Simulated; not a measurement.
Relaxed TaC (rock salt):

```yaml
crystal:
  lattice:
    - [0.00000, 4.47586, 4.47586]
    - [2.23793, 0.00000, 2.23793]
    - [2.23793, 2.23793, 0.00000]
  atoms:
    - { symbol: C, position: [0.00000, 0.00000, 0.00000] }
    - { symbol: C, position: [0.50000, 0.00000, 0.00000] }
    - { symbol: Ta, position: [0.25000, 0.50000, 0.50000] }
    - { symbol: Ta, position: [0.75000, 0.50000, 0.50000] }
```

The atoms are displaced by Q × the pattern below (from a DFPT mode at L = (0.5, 0.0, 0.0), largest move 1; Q in Å), at fixed cell. It is one choice among 2 degenerate patterns. (q is in reciprocal vectors of the primitive cell; the cell shown is doubled to hold the pattern.)

```
atom       x       y       z
----  ------  ------  ------
Ta3   -0.285   0.520  -0.805
Ta4    0.285  -0.520   0.805
```

Atoms not listed stay in place.

Level of theory: PBE (plane waves to 420 eV, PAW, scalar-relativistic). k mesh 9×18×18 (Γ-centred), Fermi-Dirac smearing 0.05 eV. With partly filled bands, energies and forces of such displacements shift with the k mesh and the smearing. Spin-orbit coupling is left out, though Ta is heavy. TaC is run without spin polarisation. TaC was relaxed with its symmetry unable to fall.

```json
[
 {"Q (Å)": "-0.280", "−dE/dQ from forces (eV/Å)": "6.025"},
 {"Q (Å)": "-0.233", "−dE/dQ from forces (eV/Å)": "4.533"},
 {"Q (Å)": "-0.187", "−dE/dQ from forces (eV/Å)": "3.156"},
 {"Q (Å)": "-0.140", "−dE/dQ from forces (eV/Å)": "1.992"},
 {"Q (Å)": "-0.093", "−dE/dQ from forces (eV/Å)": "1.068"},
 {"Q (Å)": "-0.047", "−dE/dQ from forces (eV/Å)": "0.426"},
 {"Q (Å)": "0.000", "−dE/dQ from forces (eV/Å)": "0.000"},
 {"Q (Å)": "0.047", "−dE/dQ from forces (eV/Å)": "-0.426"},
 {"Q (Å)": "0.093", "−dE/dQ from forces (eV/Å)": "-1.068"},
 {"Q (Å)": "0.140", "−dE/dQ from forces (eV/Å)": "-1.992"},
 {"Q (Å)": "0.187", "−dE/dQ from forces (eV/Å)": "-3.156"},
 {"Q (Å)": "0.233", "−dE/dQ from forces (eV/Å)": "-4.533"},
 {"Q (Å)": "0.280", "−dE/dQ from forces (eV/Å)": "-6.025"}
]
```

### Question
What harmonic wavenumber does the curvature at Q = 0 give?

### Answer
79 cm⁻¹. E″ = 8.35 eV/Å², M = Σ mᵢ|uᵢ|² = 361.9 u, ν̃ = 521.5·√(|E″|/M).

(A displaced cell: forces are minus the slopes of the energy, force constants its curvatures, and phonons follow from these.)
